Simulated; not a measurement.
An input:

Input:
```yaml
crystal:
  lattice:
    - [6.8842485972, 3.0411866025, 0.0]
    - [-6.8842485972, 3.0411866025, 0.0]
    - [-6.8627395168, 0.0, 6.8868207961]
  atoms:
    - { symbol: Ge, position: [0.4812247055, 0.5187752945, 0.0042022723] }
    - { symbol: Ge, position: [0.0787623098, 0.9212376902, 0.3525608272] }
    - { symbol: Sb, position: [0.6859973042, 0.3140026958, 0.8018650025] }
    - { symbol: Sb, position: [0.3185424499, 0.6814575501, 0.2313243454] }
    - { symbol: Te, position: [0.8105863711, 0.1894136289, 0.202064958] }
    - { symbol: Te, position: [0.4065518955, 0.5934481045, 0.6062282242] }
    - { symbol: Te, position: [0.0078685805, 0.9921314195, 0.008003725] }
    - { symbol: Te, position: [0.600673945, 0.399326055, 0.3894040895] }
    - { symbol: Te, position: [0.2099924384, 0.7900075616, 0.804546556] }
kpoints:
  mp_grid: { grid: [6, 6, 4] }
hamiltonian:
  xc: r2scan
  pseudopotentials: { kind: paw }
scf:
  occupations: { method: gaussian, width: 0.01 }
relax:
  f_tol: 0.002
  max_steps: 60
  cell: { stress_tol: 0.008 }
output: { eigenvalues: true }
```

Task: How many symmetry operations and irreducible k-points will the run report?

Result: 2 operations, 47 of 144 k-points.

Task: With a cutoff of 500 eV, how many plane waves at Γ?

Result: 7331.

It took very roughly 50 core-minutes on shared server cores.

Space group Cm. The workflow started from a Materials Project entry (that database holds measured and hypothetical structures alike); the Crystallography Open Database copy checked does not list it. It is not the phase usual at ambient conditions (space group No. 164). The r²SCAN relaxation kept the symmetry of its start; its stability against distortions is not shown here. Scalar-relativistic: spin–orbit coupling is off unless named, which matters more the heavier the elements.

Potentials: the later of the program's two PAW sets.

The program is a plane-wave DFT code.
